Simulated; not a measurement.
Task: Monolayer B (flat triangular-type, P6/mmm in the vacuum cell, 1 atoms) is relaxed with r²SCAN+D4 (plane waves, PAW). What in-plane lattice constant results?

Result: a = 1.704 Å; 0.00 Å between the outermost nuclei.

Electronic character: metallic. Work function: 3.41 eV with the Fermi level of a 42 × 42 k-mesh, 3.55 eV with that of a 60 × 60 mesh, so its first decimal is not settled.

The layer was typed in or built on a layer type; whether it exists free-standing was not checked. It is flat by the symmetry kept. The r²SCAN+D4 relaxation kept the symmetry of its start; its stability against distortions is not shown here.

Potentials: the later of the program's two PAW sets.
